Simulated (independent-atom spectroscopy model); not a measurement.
# ZrH: electron backscattering and penetration

Material: ZrH, density 5.887 g/cm³ (from a cell in the Crystallography Open Database). Monte Carlo simulation with 6000 electron tracks, free-atom Dirac elastic cross sections and the Joy-Luo stopping power; no straggling, secondaries or channelling.

Beam tilt 0° from the normal.

```csv
beam (keV),backscatter coefficient,mean exit energy / beam energy,depth holding 99 % of tracks (nm),median deposition depth (nm),radius holding 90 % of exits (nm)
2,0.34,0.71,47,14,21
5,0.35,0.71,170,52,88
30,0.36,0.71,3100,920,1700
```

Run: 1.5 s of CPU time on 1 thread of Intel(R) Xeon(R) Processor @ 2.60GHz (shared host), peak memory 0.87 GiB.
